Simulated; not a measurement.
A relaxation computed with an electronic-structure code, from input to last step.

```yaml
crystal:
  lattice:
    - [0.0, 3.0803577671, 3.0803577671]
    - [3.0803577671, 0.0, 3.0803577671]
    - [3.0803577671, 3.0803577671, 0.0]
  atoms:
    - { symbol: "Y", position: [0.0, 0.0, 0.0] }
    - { symbol: Pb, position: [0.5, 0.5, 0.5] }
basis:
  ecutwfc: 420
kpoints:
  mp_grid: { grid: [6, 6, 6] }
hamiltonian:
  xc: pbe
scf:
  occupations: { method: gaussian, width: 0.1 }
  lower_state_search: "off"
output:
  forces: true
  stress: true
  eigenvalues: true
relax:
  adjacent_minimum: "off"
  f_tol: 0.04
  max_steps: 70
  cell: { stress_tol: 0.4 }
```

```bash
dft run input.yaml --threads 1 --pin off --max-ram 2560MiB --backend cpu --events-out ev --progress --plain --runs-dir out
```

The calculation used DFT PBE, scalar-relativistic, plane waves, PAW.

Of 4 frames 4 are shown, positions in Å and forces in eV/Å; the SCF threshold varies from step to step. Steps run on the plane waves of an earlier cell, with a Pulay correction in the pressure. The basis is chosen afresh for the last frame, the zero of the energies, and at times for earlier ones too; energy and pressure step there, also at an unchanged geometry.

```xyz
2
Lattice="0.0000 3.0804 3.0804 3.0804 0.0000 3.0804 3.0804 3.0804 0.0000" Properties=species:S:1:pos:R:3:forces:R:3 pbc="T T T" step=1 free_energy_over_end_meV_per_atom=26.23 pressure_GPa=4.15
Y     0.0000    0.0000    0.0000    0.0000    0.0000    0.0000
Pb    3.0804    3.0804    3.0804    0.0000    0.0000    0.0000
2
Lattice="0.0000 3.2017 3.2017 3.2017 0.0000 3.2017 3.2017 3.2017 0.0000" Properties=species:S:1:pos:R:3:forces:R:3 pbc="T T T" step=2 free_energy_over_end_meV_per_atom=9.24 pressure_GPa=-1.99
Y     0.0000    0.0000    0.0000    0.0000    0.0000    0.0000
Pb    3.2017    3.2017    3.2017    0.0000    0.0000    0.0000
2
Lattice="0.0000 3.1603 3.1603 3.1603 0.0000 3.1603 3.1603 3.1603 0.0000" Properties=species:S:1:pos:R:3:forces:R:3 pbc="T T T" step=3 free_energy_over_end_meV_per_atom=0.15 pressure_GPa=-0.25
Y     0.0000    0.0000    0.0000    0.0000    0.0000    0.0000
Pb    3.1603    3.1603    3.1603    0.0000    0.0000    0.0000
2
Lattice="0.0000 3.1603 3.1603 3.1603 0.0000 3.1603 3.1603 3.1603 0.0000" Properties=species:S:1:pos:R:3:forces:R:3 pbc="T T T" step=4 free_energy_over_end_meV_per_atom=0.00 pressure_GPa=-0.25
Y     0.0000    0.0000    0.0000    0.0000    0.0000    0.0000
Pb    3.1603    3.1603    3.1603    0.0000    0.0000    0.0000
```

The start puts this composition into another compound's structure type, which needn't suit it. At the end the space group is Fm-3m (tolerance 0.05 Å).

The run took 2.6 s on 1 thread of Intel(R) Xeon(R) 6975P-C (Granite Rapids), with other jobs on the host, peak memory 0.35 GiB.

The k mesh is coarse. Spin–orbit coupling is left out, which can shift energies with elements as heavy as these.